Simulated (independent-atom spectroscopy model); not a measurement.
# Neutron scattering length density of NaLaMgTeO₆

Material: NaLaMgTeO₆, density 5.437 g/cm³ (from a DFT-relaxed cell). Calculated from tabulated bound coherent scattering lengths (real part) and cross sections, with absorption scaled as 1/v; nuclear scattering only.

Wavelength 1.54 Å.

```
Scattering length density                                : 4.61 × 10⁻⁶ Å⁻²
Critical q                                               : 0.0152 Å⁻¹
Absorption coefficient                                   : 0.0976 cm⁻¹
Incoherent coefficient                                   : 0.0233 cm⁻¹
N × coherent cross section (no crystal structure)        : 0.347 cm⁻¹
1/e length, absorption and incoherent                    : 82.7 mm
X-ray scattering length density at Cu Kα (rₑNΣf₁, Henke) : 40.4 × 10⁻⁶ Å⁻²
```
